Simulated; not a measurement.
An input:

Input:
```yaml
crystal:
  lattice:
    - [4.5019417695, 0.0, 0.0]
    - [-2.2509708847, 3.8987959387, 0.0]
    - [0.0, 0.0, 5.4547778895]
  atoms:
    - { symbol: Ti, position: [0.6666666667, 0.3333333333, 0.25] }
    - { symbol: Ti, position: [0.3333333333, 0.6666666667, 0.75] }
    - { symbol: Ti, position: [0.0, 0.0, 0.0] }
    - { symbol: Ti, position: [0.0, 0.0, 0.5] }
    - { symbol: Ga, position: [0.6666666667, 0.3333333333, 0.75] }
    - { symbol: Ga, position: [0.3333333333, 0.6666666667, 0.25] }
kpoints:
  mp_grid: { grid: [11, 11, 8] }
hamiltonian:
  xc: r2scan
  pseudopotentials: { kind: paw }
scf:
  occupations: { method: gaussian, width: 0.1 }
relax:
  f_tol: 0.01
  max_steps: 60
  cell: { stress_tol: 0.015 }
output: { eigenvalues: true }
```

Task: How many symmetry operations and irreducible k-points will the run report?

Result: 24 operations, 80 of 968 k-points.

Task: With a cutoff of 500 eV, how many plane waves at Γ?

Result: 2425.

It took about 50 core-seconds (a rough figure) on shared server cores.

Space group P6_3/mmc. The first step of the workflow began from a Materials Project structure, measured or hypothetical; the Crystallography Open Database files this formula in space group No. 194, but the cells were not matched. Its standing as an ambient phase is unchecked. The r²SCAN relaxation kept the symmetry of its start; whether a distortion lowers the energy is not shown. No spin polarisation was allowed.

Potentials: the later of the program's two PAW sets.

The program is a plane-wave DFT code.
